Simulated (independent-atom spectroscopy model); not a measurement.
Microprobe k-ratios of Mn₂P

Material: Mn₂P, density 6.336 g/cm³ (from a cell in the Crystallography Open Database). Simulated microprobe data: single-scattering Monte Carlo (8000 tracks, Dirac elastic cross sections, Joy-Luo stopping), k-ratios against notional pure-element standards, absorption on the way out, no fluorescence or Coster-Kronig feeding. H to Be give no line.

Beam 20 keV at normal incidence, take-off angle 40°.

```
 line  mass share (%)  k-ratio  k / mass fraction  escaping fraction  mean depth (nm)
Mn Kα            78.0    0.754               0.97               0.96              390
 P Kα            22.0    0.168               0.76               0.62              460
```

Run: 0.63 s of CPU time on 1 thread of Intel(R) Xeon(R) Processor @ 2.60GHz (shared host), peak memory 0.87 GiB. The time includes the standards where they had not yet been cached.
